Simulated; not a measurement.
SmB₆:
```
SmB6
1.0
    4.11894     0.00000     0.00000
    0.00000     4.11894     0.00000
    0.00000     0.00000     4.11894
Sm B
1 6
Direct
  0.00000   0.00000   0.00000
  0.20023   0.50000   0.50000
  0.79977   0.50000   0.50000
  0.50000   0.20023   0.50000
  0.50000   0.79977   0.50000
  0.50000   0.50000   0.20023
  0.50000   0.50000   0.79977
```
The run started spin-polarised and ended ferromagnetic.

Relaxed with PBEsol. Special points in fractions of this cell's reciprocal vectors: Γ (0.000, 0.000, 0.000); X (0.000, 0.500, 0.000); M (0.500, 0.500, 0.000); R (0.500, 0.500, 0.500).

### Question
List the band energies nearest the Fermi level at these points for DFT-PBEsol with PAW potentials.

### Answer
In eV from the Fermi level; about four levels below and three above (degenerate sets whole), none deeper than 8.9 eV; points with the same levels are listed once.

```
k                                  below                     above
---  -----------------------------------  ------------------------
Γ ↑              -0.05 -0.03 -0.03 -0.03  2.30 2.30 2.30 2.30 2.30
X ↑              -0.30 -0.30 -0.23 -0.21            0.05 0.05 0.47
M ↑        -0.32 -0.32 -0.17 -0.17 -0.06            0.06 2.80 2.80
R ↑              -0.13 -0.13 -0.13 -0.11            4.47 4.94 4.94
Γ ↓        -6.19 -6.19 -1.13 -1.13 -1.13            1.45 1.45 1.45
X ↓        -2.93 -2.93 -2.55 -1.33 -0.77            2.64 2.64 3.26
M ↓              -3.70 -3.70 -2.25 -2.25            2.27 2.27 3.11
R ↓  -4.48 -4.48 -4.48 -1.80 -1.80 -1.80       2.67 3.56 3.56 3.56
```

Space group Pm-3m. The first step of the workflow began from a Materials Project structure, measured or hypothetical; the Crystallography Open Database files this formula in space group No. 221, but the cells were not matched. Its standing as an ambient phase is unchecked. The PBEsol relaxation kept the symmetry of its start; its stability against distortions is not shown here. Spin order of the final state: ferromagnetic, chosen from 3 collinear starts compared on coarse meshes (ties went to the first, and starts can fall back to one state), not a proven ground state. Caveat: open 4f shells can settle in a state that is not the lowest. The program gave a warning on the electronic state, which may not be the lowest. No Hubbard U is applied. Scalar-relativistic: spin–orbit coupling is off unless named, which matters more the heavier the elements.

Potentials: the later of the program's two PAW sets.
